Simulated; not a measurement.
**A decomposition energy, worked out: Sn3TeO2**

Method: DFT PBE, scalar-relativistic, plane waves, PAW. All cells share a 420 eV cutoff and Γ-centred k meshes spaced at most about 0.3 Å⁻¹ (about 0.25 or finer for metals, 2π included). No spin polarisation.

Energies over the elements count from the elements' standard structures at the same level (O₂ as a molecule), with no fitted energy shifts. The references include grey tin.

Temperature and zero-point effects are left out. No dispersion correction is applied, so the spacing and binding between layers, chains or molecules are poorly described (SnO P4/nmm). These runs have no spin–orbit coupling, which can matter for Te. The reference form of Te is held partly by dispersion forces, which this level lacks.

A trial structure of Sn3TeO2 (reached from: random cell; relaxed: space group P6/mmm (No. 191), a = 7.467 Å, c = 3.075 Å) has a formation energy of -0.408 eV/atom. At its composition the lowest mixture among the elements and 13 reference phases computed alike (others may be missing) consists of these:

| phase | source | ΔE_f (eV/atom) |
| --- | --- | --- |
| SnO (P4/nmm) | COD | -1.261 |
| SnTe (Fm-3m) | Materials Project | -0.288 |

Problem. Write the balanced decomposition and find its energy per atom, per formula unit and per mole of formula units.

Solution. Balancing Sn, Te and O gives Sn3TeO2 → 2 SnO + SnTe. The left side holds 6 atoms, and the products take 4/6 (SnO) and 2/6 (SnTe) of them. The mixture therefore lies at 4/6 × (-1.261) + 2/6 × (-0.288) = -0.937 eV/atom. The reaction energy is -0.937 − (-0.408) = -0.529 eV/atom. Times 6 atoms that is -3.174 eV per Sn3TeO2, and times 96.485 it is -306 kJ per mole of Sn3TeO2. Decomposition is downhill, so the trial structure is unstable against this mixture.
